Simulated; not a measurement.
Here is the system:

K3AuO:
```xyz
5
Lattice="5.3146 0.0000 0.0000 0.0000 5.3146 0.0000 0.0000 0.0000 5.3146" Properties=species:S:1:pos:R:3 pbc="T T T"
K      0.0000     2.6573     2.6573
K      2.6573     0.0000     2.6573
K      2.6573     2.6573     0.0000
Au     0.0000     0.0000     0.0000
O      2.6573     2.6573     2.6573
```

This is the PBE-relaxed structure.

Task: All from PBE (plane waves, PAW), unless another level is named. Estimate the smallest direct gap on the standard path.

Result: 0.61 eV.

Task: Predict the formation energy from the elements (no fitted shifts).

Result: -0.74 eV/atom.

Task: And the valence-band maximum?

Result: at Γ.

Task: And the conduction-band minimum?

Result: at X (3 equivalent valleys).

Space group Pm-3m (anti-perovskite). The workflow started from a Materials Project entry (that database holds measured and hypothetical structures alike); the Crystallography Open Database files this formula in space group No. 221, but the cells were not matched. Whether it is the stable phase at ambient conditions was not checked. The cell was relaxed with PBE under the symmetry of its start; its stability against distortions is not shown here. The references are the lowest solids computed at this level, not always the standard phases (solids in place of the gases). Spin–orbit coupling is left out wherever it is not named.

Potentials: the later of the program's two PAW sets.
